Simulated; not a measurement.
**Energy ranking of YAl2F structures**

All numbers below come from an electronic-structure code, DFT PBE, scalar-relativistic, plane waves, PAW. Settings: cutoff 420 eV, Γ-centred meshes spaced at most about 0.3 Å⁻¹, and about 0.25 Å⁻¹ or finer for metals (2π included), Gaussian smearing. No spin polarisation.

The zero of energy is the elements' standard structures at the same level (F₂ as a molecule); no fitted shifts are applied.

All energies are static (0 K, no zero-point motion). Larger cells and other orderings weren't all tried, so the list isn't exhaustive. The k mesh leaves some 4 meV/atom of noise in the energy of each metallic cell.

Invented guesses were relaxed alike, and ends that match in structure were merged. ΔE counts from the first row. Coordination counts Al or Y atoms around F (for each partner element, those within 1.25 times its shortest distance or 1.15 times the sum of covalent radii, where it is the nearest in units of that sum or under 1.3; a plus sign parts groups by distance over the sum of covalent radii; the shortest distance is added where it exceeds 1.18 times the sum of covalent radii). The ends were matched against large subsets of the Crystallography Open Database and the Materials Project, so a missing match doesn't prove that a structure is unreported.

| # | reached from | type and space group | atoms | Å³/atom | coordination | ΔE (meV/atom) | gap on mesh (eV) | in databases |
| --- | --- | --- | --- | --- | --- | --- | --- | --- |
| 1 | a relaxed cell, shaken at random and relaxed again | Ima2 (No. 46) | 8 | 17.9 | F 3+1 | 0 | 0.00 | no match |
| 2 | a relaxed cell, shaken at random and relaxed again | Pmmm (No. 47) | 4 | 18.6 | F 4 | 256 | 0.00 | no match |
| 3 | ErCd2Cu type (Cmcm) | Cmcm (No. 63) | 8 | 22.0 | F 3 | 263 | 0.00 | no match |
| 4 | GaCuPt2 type (P4/mmm) | P4/mmm (No. 123) | 4 | 18.8 | F 4 | 298 | 0.00 | no match |
| 5 | NaLi2N type (Cmmm) | Cmmm (No. 65) | 4 | 26.6 | F 2 | 438 | 0.00 | no match |
| 6 | random cell | Amm2 (No. 38) | 4 | 25.6 | F 1+1 | 479 | 0.00 | no match |
| 7 | CaMnSb2 type (P4/nmm) | P4/nmm (No. 129) | 8 | 19.7 | F 4 from 2.3 Å | 509 | 0.00 | no match |
| 8 | SrCuO2 type (P4/mmm) | P4/mmm (No. 123) | 4 | 21.4 | F 4 from 2.4 Å | 621 | 0.00 | no match |
| 9 | random cell | Cmmm (No. 65) | 4 | 21.5 | F 4 | 761 | 0.00 | no match |

The lowest: Space group Ima2 (No. 46), orthorhombic, a = 4.442 Å, b = 8.223 Å, c = 7.827 Å. Y is surrounded by 1 F at 2.31 Å, 2 F at 2.54 Å, 4 Al at 3.09–3.17 Å, 8 Al at 3.40–3.55 Å and 4 Y at 3.98–4.06 Å; Al on its first site has 1 F at 2.11 Å, 2 Al at 2.65 Å, 2 Al at 2.83–2.88 Å, 2 Y at 3.09 Å, 3 F at 3.32–3.36 Å and 4 Y at 3.40–3.55 Å; Al on its second site has 2 Al at 2.65 Å, 2 Al at 2.83–2.88 Å, 2 F at 2.89–3.01 Å, 2 Y at 3.17 Å and 4 Y at 3.42–3.47 Å; around F lie 1 Al at 2.11 Å, 1 Y at 2.31 Å, 2 F at 2.49 Å, 2 Y at 2.54 Å and 2 Al at 2.89–3.01 Å. Its energy over the elements is −1.31 eV/atom. A negative formation energy is needed for stability but isn't enough: competing phases decide. An observed structure of this formula, if there is one, may be missing.

```yaml
crystal:
  lattice:
    - [-2.22089, 4.11134, 3.91346]
    - [2.22089, -4.11134, 3.91346]
    - [2.22089, 4.11134, -3.91346]
  atoms:
    - { symbol: Y, position: [0.81422, 0.27119, 0.04303] }
    - { symbol: Y, position: [0.22815, 0.77119, 0.95697] }
    - { symbol: Al, position: [0.77875, 0.94088, 0.33787] }
    - { symbol: Al, position: [0.24128, 0.07896, 0.66232] }
    - { symbol: Al, position: [0.60302, 0.44088, 0.66213] }
    - { symbol: Al, position: [0.41664, 0.57896, 0.33768] }
    - { symbol: F, position: [0.02812, 0.21007, 0.31805] }
    - { symbol: F, position: [0.89201, 0.71007, 0.68195] }
```

The second: Space group Pmmm (No. 47), orthorhombic, a = 3.185 Å, b = 4.047 Å, c = 5.783 Å. Y has 4 F at 2.57 Å, 2 Y at 3.18 Å, 4 Al at 3.30 Å, 4 Al at 3.53 Å and 2 Y at 4.05 Å; Al on its first site is surrounded by 4 Al at 2.57 Å, 2 Al at 3.18 Å and 4 Y at 3.30 Å; Al on its second site has 4 Al at 2.57 Å; F has 4 Y at 2.57 Å. Counting Al or Y atoms around F, the first has F 3+1 and the second has F 4. Shaken at random and relaxed again, row 3 falls into row 1, 263 meV/atom lower, so it is a saddle point or a shallow minimum. Shaken at random and relaxed again, row 4 falls into row 2, 41 meV/atom lower, so it is a saddle point or a shallow minimum. Cells without such a test can be saddle points.

```
Y Al F
1.0
     3.18499    0.00000    0.00000
     0.00000    4.04655    0.00000
     0.00000    0.00000    5.78338
Y Al F
1 2 1
Direct
  0.50000 0.50000 0.00000
  0.00000 0.50000 0.50000
  0.50000 0.00000 0.50000
  0.00000 0.00000 0.00000
```

Some candidate types were left out of the draw beforehand, so a known form may be missing.
